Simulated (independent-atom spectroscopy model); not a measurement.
## X-ray reflectivity of Rh / PbS / Ni / Si

Simulated: specular X-ray reflectivity by Parratt recursion with Névot-Croce roughness and Henke factors; no beam divergence or background; θ is the grazing angle of incidence, not 2θ. Photon energy 6930.3 eV; layers from the top.

| layer | density (g/cm³) | thickness (nm) | roughness of its top (nm) |
| --- | --- | --- | --- |
| Rh | 11.14 | 3.58 | 0.45 |
| PbS | 6.75 | 6.85 | 0.17 |
| Ni | 8.74 | 55.3 | 0.15 |
| Si | 2.33 | substrate | 0.22 |

| θ (°) | log₁₀ R |
| --- | --- |
| 0.07 | -0.01 |
| 0.09 | -0.02 |
| 0.11 | -0.02 |
| 0.13 | -0.03 |
| 0.15 | -0.03 |
| 0.17 | -0.04 |
| 0.19 | -0.04 |
| 0.21 | -0.05 |
| 0.23 | -0.05 |
| 0.25 | -0.06 |
| 0.27 | -0.07 |
| 0.29 | -0.07 |
| 0.31 | -0.08 |
| 0.33 | -0.10 |
| 0.35 | -0.11 |
| 0.37 | -0.13 |
| 0.39 | -0.16 |
| 0.41 | -0.21 |
| 0.43 | -0.30 |
| 0.45 | -0.54 |
| 0.47 | -1.57 |
| 0.49 | -0.83 |
| 0.51 | -0.74 |
| 0.53 | -0.56 |
| 0.55 | -0.79 |
| 0.57 | -0.64 |
| 0.59 | -0.74 |
| 0.61 | -0.90 |
| 0.63 | -0.74 |
| 0.65 | -1.03 |
| 0.67 | -1.03 |
| 0.69 | -0.95 |
| 0.71 | -1.33 |
| 0.73 | -1.28 |
| 0.75 | -1.18 |
| 0.77 | -1.59 |
| 0.79 | -1.59 |
| 0.81 | -1.39 |
| 0.83 | -1.74 |
| 0.85 | -1.87 |
| 0.87 | -1.54 |
| 0.89 | -1.73 |
| 0.91 | -2.06 |
| 0.93 | -1.68 |
| 0.95 | -1.67 |
| 0.97 | -2.05 |
| 0.99 | -1.91 |
| 1.01 | -1.70 |
| 1.03 | -1.91 |
| 1.05 | -2.23 |
| 1.07 | -1.92 |
| 1.09 | -1.89 |
| 1.11 | -2.28 |
| 1.13 | -2.41 |
| 1.15 | -2.10 |
| 1.17 | -2.23 |
| 1.19 | -2.86 |
| 1.21 | -2.67 |
| 1.23 | -2.43 |
| 1.25 | -2.79 |

The reflectivity stays below one half from 0.45° on. Away from its ends the grid shows 12 minima deeper than 0.02 in log₁₀ R, and log₁₀ R is -2.8 at 1.25°. Above the critical angle this step would barely resolve the fastest fringes.
